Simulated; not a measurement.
CdS:
```xyz
2
Lattice="0.0000 2.9389 2.9389 2.9389 0.0000 2.9389 2.9389 2.9389 0.0000" Properties=species:S:1:pos:R:3 pbc="T T T"
S      4.4084     4.4084     4.4084
Cd     0.0000     0.0000     0.0000
```

Relaxed with r²SCAN.

### Question
Give charges and volumes of the independent atoms from Bader basins, plane-wave PAW r²SCAN.

### Answer


```csv
atom,Bader charge (e),Bader volume (Å³)
S1,-0.94,30.0
Cd2,+0.94,20.8
```

Space group F-43m (zinc blende). The cell was relaxed with r²SCAN under the symmetry of its start; phonons on a q-mesh show no instability.

Potentials: the later of the program's two PAW sets.
